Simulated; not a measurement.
Ti3C2:
```yaml
crystal:
  lattice:
    - [3.07566, 0.00000, 0.00000]
    - [-1.53783, 2.66360, 0.00000]
    - [0.00000, 0.00000, 36.00000]
  atoms:
    - { symbol: Ti, position: [0.33333, 0.66667, 0.43498] }
    - { symbol: C, position: [0.66667, 0.33333, 0.46395] }
    - { symbol: Ti, position: [0.00000, 0.00000, 0.50000] }
    - { symbol: C, position: [0.33333, 0.66667, 0.53605] }
    - { symbol: Ti, position: [0.66667, 0.33333, 0.56502] }
```
The run is spin-polarised; directions of the spins, atom by atom: ↑ 0 0 0 ↓.
Free-standing layer in the xy plane with vacuum along z and no interaction between images.

Relaxed with r²SCAN+D4.

Question: All from DFT-r²SCAN+D4 with PAW potentials, unless another level is named. Give the electron affinity (Kohn–Sham).

Answer: 3.74 eV.

Question: Give the ionisation potential (Kohn–Sham).

Answer: 3.82 eV.

Question: And the hole effective mass, in the valley on the K–Γ line, 84 % of the way from K?

Answer: 2.3 along the K–Γ line, 1.6 across it in the plane (mₑ).

Space group P-3m1 (M3X2 MXene-type). The layer was typed in or built on a layer type; whether it exists free-standing was not checked. Symmetry was held in the r²SCAN+D4 relaxation, as lowered by the spin order; its stability against distortions is not shown here. Spin order of the final state: antiferromagnetic, chosen from 4 collinear starts compared on coarse meshes (ties went to the first, and starts can fall back to one state), not a proven ground state. Other orbital occupations within this spin state were not tried. Point labels and valley counts follow the cell and symmetry of the run, lower than the named group.

Potentials: the later of the program's two PAW sets.

Edges and masses are those of Kohn–Sham bands, whose gap is no quasiparticle gap.
